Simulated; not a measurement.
**Structure search for AgRhF4**

The calculation used DFT PBE, scalar-relativistic, plane waves, PAW. Settings: cutoff 420 eV, Γ-centred meshes spaced at most about 0.3 Å⁻¹, and about 0.25 Å⁻¹ or finer for metals (2π included), Gaussian smearing. Spin is collinear in cells that carry moments; the others ran without spin or lost their moments.

Formation energies are uncorrected and refer to the elements' standard structures at the same level (F₂ as a molecule).

Temperature and zero-point effects are left out. Larger cells and other orderings weren't all tried, so the list isn't exhaustive. For metals, differences of a few meV/atom aren't resolved. Weakly bound directions are ill-defined at this level, which has no dispersion term (Cmmm at 16.6 Å³/atom), and this can change margins and order among such cells. Kohn–Sham gaps at this level usually fall short of measured ones. A magnetic state wasn't ruled out in cells without spin, among them Cmmm at 16.6 Å³/atom. Another magnetic order may lie lower.

Invented guesses were relaxed alike, and ends that match in structure, energy and magnetic state were merged. ΔE counts from the first row. Coordination counts F atoms around Ag and Rh (those within 1.25 times the shortest such distance or 1.15 times the sum of covalent radii; a plus sign parts nearer from farther groups; the shortest distance is added where it is long for a bond). The ends were matched against large subsets of the Crystallography Open Database and the Materials Project, so a missing match doesn't prove that a structure is unreported.

| # | reached from | type and space group | atoms | Å³/atom | coordination | ΔE (meV/atom) | gap on mesh (eV) | moments | in databases |
| --- | --- | --- | --- | --- | --- | --- | --- | --- | --- |
| 1 | CrIrO4 type (Cmmm) | Cmmm (No. 65) | 6 | 15.8 | Ag 4+2, Rh 6 | 0 | 0.71 | none | no match |
| 2 | random cell | Cmmm (No. 65) | 6 | 16.6 | Ag 4+4 from 2.9 Å, Rh 6 | 177 | 0.00 | none | no match |
| 3 | random cell | I4/mmm (No. 139) | 6 | 17.9 | Ag 4, Rh 4 | 182 | 0.00 | parallel, 1.1 μB | no match |

The lowest: Space group Cmmm (No. 65), orthorhombic, a = 7.520 Å, b = 7.981 Å, c = 3.159 Å. Ag is surrounded by 4 F at 2.37 Å and 2 F at 2.71 Å; Rh has 6 F at 2.00–2.03 Å; around F on a site of symmetry 2mm lie 1 Rh at 2.00 Å and 2 Ag at 2.37 Å; F on a site of symmetry m2m has 2 Rh at 2.03 Å, 1 F at 2.56 Å and 1 Ag at 2.71 Å. Its energy over the elements is −1.326 eV/atom. A negative formation energy is needed for stability but isn't enough: competing phases decide. An observed structure of this formula, if there is one, may be missing.

```cif
data_structure
_symmetry_space_group_name_H-M 'Cmmm'
_symmetry_Int_Tables_number 65
_cell_length_a 7.5203
_cell_length_b 7.9806
_cell_length_c 3.1590
_cell_angle_alpha 90.000
_cell_angle_beta 90.000
_cell_angle_gamma 90.000
_cell_volume 189.59
loop_
_atom_site_label
_atom_site_type_symbol
_atom_site_symmetry_multiplicity
_atom_site_Wyckoff_symbol
_atom_site_fract_x
_atom_site_fract_y
_atom_site_fract_z
_atom_site_occupancy
Ag1 Ag 2 d 0.00000 0.00000 0.50000 1
Rh1 Rh 2 b 0.50000 0.00000 0.00000 1
F1 F 4 g 0.76573 0.00000 0.00000 1
F2 F 4 j 0.50000 0.83966 0.50000 1
```

The second: Space group Cmmm (No. 65), orthorhombic, a = 5.156 Å, b = 5.983 Å, c = 6.459 Å. Around Ag lie 4 F at 2.87 Å and 4 F at 3.24 Å (long contacts); Rh is surrounded by 6 F at 1.97–1.98 Å; F on a site of symmetry 2/m has 2 Rh at 1.97 Å; around F on a site of symmetry mm2 lie 1 Rh at 1.98 Å, 1 F at 2.50 Å, 4 F at 2.79 Å, 2 Ag at 2.87 Å and 2 Ag at 3.24 Å. Counting F atoms around Ag and Rh, the first has Ag 4+2, Rh 6 and the second has Ag 4+4 from 2.9 Å, Rh 6. Cells relaxed within their symmetry can be saddle points. Some candidate types were left out of the draw beforehand, so a known form may be missing.
